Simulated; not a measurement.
An unnamed-code run. Input:

Unnamed-code input:
```yaml
crystal:
  lattice:
    - [-3.0086111711, 3.0086111711, 2.3941185844]
    - [3.0086111711, -3.0086111711, 2.3941185844]
    - [3.0086111711, 3.0086111711, -2.3941185844]
  atoms:
    - { symbol: Al, position: [0.1585929349, 0.6585929349, 0.8171858698] }
    - { symbol: Al, position: [0.3414070651, 0.1585929349, 0.5] }
    - { symbol: Al, position: [0.6585929349, 0.8414070651, 0.5] }
    - { symbol: Al, position: [0.8414070651, 0.3414070651, 0.1828141302] }
    - { symbol: Cu, position: [0.75, 0.75, 0.0] }
    - { symbol: Cu, position: [0.25, 0.25, 0.0] }
kpoints:
  mp_grid: { grid: [11, 11, 11] }
basis: { xc_grid: 2 }
hamiltonian:
  xc: pbesol
  pseudopotentials: { kind: paw }
scf:
  occupations: { method: gaussian, width: 0.1 }
relax:
  f_tol: 0.002
  max_steps: 60
  cell: { stress_tol: 0.015 }
output: { eigenvalues: true }
```

Output (shortened):

```
Relaxation: its limit of steps is 60 (relax.max_steps)
Pseudopotentials: kind: paw
Pseudopotential: Al, paw, valence charge 3
Pseudopotential: Cu, paw, valence charge 19
Functional definition: PBEsol
Crystal: 6 atoms, lattice volume = 86.684 Å³
Basis set: ecut = 420 eV, 1681 PW (Γ), exchange–correlation on 72×72×72 points (8 copies of the dense FFT grid, shifted against one another)
Bands: 31, of which v1, the nominal top of the filled ones, is band 25 counted from 1 (24 counted from 0)
Symmetry: 16 space group operations
Space group: I4/mcm (ITA 140), of the structure as read, at distance tolerance 4.4e-5 Å
k-points: 126 of 1331
PAW frozen core: Al, regenerated for the run's functional, and the local potential with it
PAW frozen core: Cu, regenerated for the run's functional, and the local potential with it
Initial wavefunctions: pseudopotential atomic-orbital guess
Eigensolver: davidson
Functional: x = pbesol(κ = 0.804, μ = 0.12345679012345678), c = pbesol(β = 0.046)
all-band conjugate gradients solve this SCF's bands
SCF 1 converged in 7 iterations: F = -15276.784409 eV  dr2 = 1.31e-8
relax step   1: F+E_penalty+E_count = -15276.78440896 eV  Δ(F+E_penalty+E_count) = +0.000e0 eV  max|allowed force component| = 9.264e-3 eV/Å  Δτ_max = 0.0000 Å  P = +0.019 GPa  Ω = 86.684 Å³  (7 SCF iters, dr2 threshold 1.00e-7 eV, accepted)
density extrapolation: transplant  |δρ|_rms = 5.900e-2 e/Å³  SAD shift = 8.912e-3 e/Å³
Crystal: 6 atoms, lattice volume = 86.673 Å³
Initial density: handed on by an earlier stage of this run
Initial wavefunctions: those handed on with the density
SCF 2 converged in 6 iterations: F = -15276.786462 eV  dr2 = 4.34e-10
relax step   2: F+E_penalty+E_count = -15276.78646211 eV  Δ(F+E_penalty+E_count) = -2.053e-3 eV  max|allowed force component| = 1.129e-2 eV/Å  Δτ_max = 0.0017 Å  P = +0.040 GPa  Ω = 86.673 Å³  energy of the carried Pulay correction = +3.951e-6 eV  (6 SCF …
density extrapolation: transplant  |δρ|_rms = 5.899e-2 e/Å³  SAD shift = 8.638e-3 e/Å³
Crystal: 6 atoms, lattice volume = 86.740 Å³
SCF 3 converged in 6 iterations: F = -15276.787190 eV  dr2 = 1.11e-9
relax step   3: F+E_penalty+E_count = -15276.78718981 eV  Δ(F+E_penalty+E_count) = -7.277e-4 eV  max|allowed force component| = 1.156e-3 eV/Å  Δτ_max = 0.0041 Å  P = -0.019 GPa  Ω = 86.740 Å³  energy of the carried Pulay correction = -2.134e-5 eV  (6 SCF …
density extrapolation: transplant  |δρ|_rms = 5.895e-2 e/Å³  SAD shift = 7.833e-4 e/Å³
Crystal: 6 atoms, lattice volume = 86.716 Å³
SCF 4 converged in 6 iterations: F = -15276.787203 eV  dr2 = 3.34e-11
relax step   4: F+E_penalty+E_count = -15276.78720297 eV  Δ(F+E_penalty+E_count) = -1.316e-5 eV  max|allowed force component| = 1.642e-4 eV/Å  Δτ_max = 0.0001 Å  P = +0.011 GPa  Ω = 86.716 Å³  energy of the carried Pulay correction = -1.236e-5 eV  (6 SCF …
Crystal: 6 atoms, lattice volume = 86.716 Å³
Initial wavefunctions: pseudopotential atomic-orbital guess (no wavefunctions were taken with the density)
SCF 5 converged in 10 iterations: F = -15276.787250 eV  dr2 = 3.77e-18
relax step   5: F+E_penalty+E_count = -15276.78724995 eV  Δ(F+E_penalty+E_count) = -4.697e-5 eV  max|allowed force component| = 1.854e-4 eV/Å  Δτ_max = 0.0000 Å  P = +0.011 GPa  Ω = 86.716 Å³  stress off target by 1.79e-2 GPa  SCF on the basis re-selected at …
density extrapolation: transplant  |δρ|_rms = 5.897e-2 e/Å³  SAD shift = 2.561e-4 e/Å³
Crystal: 6 atoms, lattice volume = 86.726 Å³
SCF 6 converged in 6 iterations: F = -15276.787247 eV  dr2 = 4.06e-12
relax step   6: F+E_penalty+E_count = -15276.78724658 eV  Δ(F+E_penalty+E_count) = +3.364e-6 eV  max|allowed force component| = 1.341e-5 eV/Å  Δτ_max = 0.0001 Å  P = -0.001 GPa  Ω = 86.726 Å³  energy of the carried Pulay correction = -3.914e-6 eV  (6 SCF …
Crystal: 6 atoms, lattice volume = 86.726 Å³
SCF 7 converged in 9 iterations: F = -15276.787249 eV  dr2 = 5.04e-15
relax step   7: F+E_penalty+E_count = -15276.78724937 eV  Δ(F+E_penalty+E_count) = -2.783e-6 eV  max|allowed force component| = 1.316e-5 eV/Å  Δτ_max = 0.0000 Å  P = -0.001 GPa  Ω = 86.726 Å³  stress off target by 1.02e-3 GPa  SCF on the basis re-selected at …
SCF converged after 9 iterations
Stability not checked: this state was not tested for a lower state beside it, because too few of the mixer's solves of this state at the end of the SCF gave a …
Free energy (F): -15276.787249 eV
Harris-Foulkes:  -15276.787249 eV  (|F-HF|=3.64e-12)
Internal energy: -15276.776314 eV  (E = F + TS)
E sigma→0 (E₀):  -15276.781782 eV
Entropy (-TS):   -0.010935 eV (-1.823 meV/atom)
Fermi energy:    10.687375 eV
--- Per-component energies (eV) ---
  E_band       = -917.309560
  E_kinetic    = 694.446079
  E_local      = -12365.260478  (includes V_loc(G=0)·N_el)
  E_nonlocal   = 813.134736
  E_hartree    = 5594.222621
  E_xc         = -339.061966
  E_vxc        = -351.963904  (∫ρ·V_xc dr)
  E_paw        = -5062.026764  (= ΣΔE_a)
  E_vpaw       = -896.111760  (= ΣTr[D̂ρ^β])
  E_aug_tail   = 0.000527  (compensation charges beyond the density's cutoff)
  E_ewald      = -4612.720029
  E_core_change = 0.488960  (= ΣΔE_core)
  E_smearing   = -0.010935  (= −TS)
  E_closure    =  0.000000  (closes the sum)
  Σ components = -15276.787249   (vs F -15276.787249, Δ=0.00e0)
--- Forces (eV/Å), atoms counted from 1 ---
  atom   1  Al    -0.00001316    -0.00001316     0.00000000
  atom   2  Al    -0.00001316     0.00001316     0.00000000
  atom   3  Al     0.00001316    -0.00001316     0.00000000
  atom   4  Al     0.00001316     0.00001316     0.00000000
  atom   5  Cu     0.00000000     0.00000000     0.00000000
  atom   6  Cu     0.00000000     0.00000000     0.00000000
  max |Σ_I F_I| component: 1.56e-17 eV/Å
--- Stress (GPa, compression-positive) ---
       -0.001017       0.000000       0.000000
        0.000000      -0.001017       0.000000
        0.000000       0.000000      -0.000164
  P = ⅓ Tr σ = -0.0007 GPa (-0.007 kbar)
  The stress holds the Pulay correction. Without it, at fixed plane waves, as pw.x and ABINIT print it: P = -0.0618 GPa
  The stress includes an estimate of the error left by incomplete SCF convergence (largest component 0.0000 GPa).
--- Band table (eV; the first three rows and the last of 126) ---
  k-point 0: bands = ["-102.8066", "-102.7963", "-60.3355", "-60.3355", "-60.3255", "-60.3255", "-60.3224", "-60.2140", "-0.3008", "5.2232", "5.4226", "5.4226", "5.4331", "6.3832", "6.5208", "6.8345", "7.1474", "7.4267", "7.4267", "7.6587", "7.6587", …
  k-point 1: bands = ["-102.8066", "-102.7963", "-60.3355", "-60.3355", "-60.3255", "-60.3255", "-60.3224", "-60.2140", "-0.2317", "5.1244", "5.4062", "5.4100", "5.4446", "6.3426", "6.5328", "6.8059", "7.0759", "7.0904", "7.4260", "7.4267", "7.7569", …
  k-point 2: bands = ["-102.8066", "-102.7963", "-60.3356", "-60.3355", "-60.3255", "-60.3255", "-60.3224", "-60.2140", "-0.0251", "4.6438", "5.3635", "5.4265", "5.5078", "6.2519", "6.5461", "6.5682", "6.6761", "6.9758", "7.4244", "7.4267", "8.0154", …
  k-point 125: bands = ["-102.8066", "-102.7963", "-60.3356", "-60.3356", "-60.3255", "-60.3255", "-60.3224", "-60.2140", "3.0097", "3.6023", "3.7791", "4.3099", "5.2450", "5.6761", "5.7356", "6.1249", "6.1887", "6.4742", "6.4747", "6.8114", "7.3306", …
  band table: 31 of 31 bands, residual norms ≤ 1.0e-3 eV
--- Relaxed structure (5 steps of the walk, 5 accepted, 2 SCFs on fresh bases) ---
  F+E_penalty+E_count = -15276.78724937 eV   max|allowed force component| = 1.316e-5 eV/Å   (the final SCF, on the basis selected at the relaxed cell)
to start a new deck from the relaxed geometry:
  cell:  # Å, volume = 86.7257 Å³
    - [-2.9975813212962206, 2.9975813212962206, 2.4129375470328096]
    - [2.9975813212962206, -2.9975813212962206, 2.4129375470328096]
    - [2.9975813212962206, 2.9975813212962206, -2.4129375470328096]
  atoms:
    - { symbol: Al, position: [0.15926383665683438, 0.6592638366568344, 0.8185276733136687] }
    - { symbol: Al, position: [0.3407361633431656, 0.15926383665683436, 0.49999999999999994] }
    - { symbol: Al, position: [0.6592638366568343, 0.8407361633431656, 0.5] }
    - { symbol: Al, position: [0.8407361633431656, 0.3407361633431656, 0.1814723266863312] }
    - { symbol: Cu, position: [0.75, 0.75, 0.0] }
    - { symbol: Cu, position: [0.24999999999999997, 0.24999999999999997, 0.0] }
```

Cost: about 2.4 core-minutes (a rough figure) on shared cores.

The cell was relaxed with PBEsol under the symmetry of its start. The run is not spin-polarised.

Potentials: the later of the program's two PAW sets.

The unnamed code is a plane-wave DFT program.
